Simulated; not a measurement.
**Energy ranking of TePd4 structures**

The calculation used DFT PBE, scalar-relativistic, plane waves, PAW. All cells share a 420 eV cutoff and Γ-centred k meshes spaced at most about 0.3 Å⁻¹ (about 0.25 or finer for metals, 2π included). No spin polarisation.

Formation energies are uncorrected and refer to the elements' standard structures at the same level.

Temperature and zero-point effects are left out. The comparison covers the computed candidates alone. These runs have no spin–orbit coupling, which can matter for Te. The reference form of Te is held partly by dispersion forces, which this level lacks.

Invented guesses were relaxed alike, and ends that match in structure were merged. ΔE counts from the first row. Coordination counts Pd atoms around Te (those within 1.25 times the shortest such distance or 1.15 times the sum of covalent radii, 1.27 where that leaves under three). The ends were matched against large subsets of the Crystallography Open Database and the Materials Project, so a missing match doesn't prove that a structure is unreported.

| # | reached from | type and space group | atoms | Å³/atom | coordination | ΔE (meV/atom) | gap on mesh (eV) | in databases |
| --- | --- | --- | --- | --- | --- | --- | --- | --- |
| 1 | Hg4Pt type (Im-3m) | Im-3m (No. 229) | 5 | 20.9 | Te 8 | 0 | 0.00 | no match |
| 2 | Ni4N type (Pm-3m) | Pm-3m (No. 221) | 5 | 23.5 | Te 6 | 458 | 0.00 | no match |
| 3 | SO4 type (F-43m) | F-43m (No. 216) | 5 | 42.8 | Te 4 | 706 | 0.00 | no match |

The lowest: Space group Im-3m (No. 229), cubic, a = 5.932 Å. Around Te lie 8 Pd at 2.57 Å; around Pd lie 2 Te at 2.57 Å and 6 Pd at 2.97 Å. Its energy over the elements is +0.11 eV/atom. A positive value: parting into the elements would lower its energy. An observed structure of this formula, if there is one, may be missing.

```cif
data_structure
_symmetry_space_group_name_H-M 'P 1'
_symmetry_Int_Tables_number 1
_cell_length_a 5.1370
_cell_length_b 5.1370
_cell_length_c 5.1370
_cell_angle_alpha 109.471
_cell_angle_beta 109.471
_cell_angle_gamma 109.471
_cell_volume 104.35
loop_
_atom_site_label
_atom_site_type_symbol
_atom_site_fract_x
_atom_site_fract_y
_atom_site_fract_z
_atom_site_occupancy
Te1 Te 0.00000 0.00000 0.00000 1
Pd1 Pd 0.50000 0.50000 0.50000 1
Pd2 Pd 0.50000 0.00000 0.00000 1
Pd3 Pd 0.00000 0.00000 0.50000 1
Pd4 Pd 0.00000 0.50000 0.00000 1
```

The second: Space group Pm-3m (No. 221), cubic, a = 4.901 Å. Around Te lie 6 Pd at 2.45 Å; Pd on a site of symmetry m-3m has 12 Pd at 3.47 Å; Pd on a site of symmetry 4/mmm has 2 Te at 2.45 Å and 12 Pd at 3.47 Å. Counting Pd atoms around Te, the first has Te 8 and the second has Te 6. Cells relaxed within their symmetry can be saddle points.

```
Te Pd
1.0
     4.90100    0.00000    0.00000
     0.00000    4.90100    0.00000
     0.00000    0.00000    4.90100
Te Pd
1 4
Cartesian
  2.4505 2.4505 2.4505
  0.0000 0.0000 0.0000
  2.4505 2.4505 0.0000
  2.4505 0.0000 2.4505
  0.0000 2.4505 2.4505
```

Some structure types and database cells were kept out of the candidates from the start, so a known form may be missing.
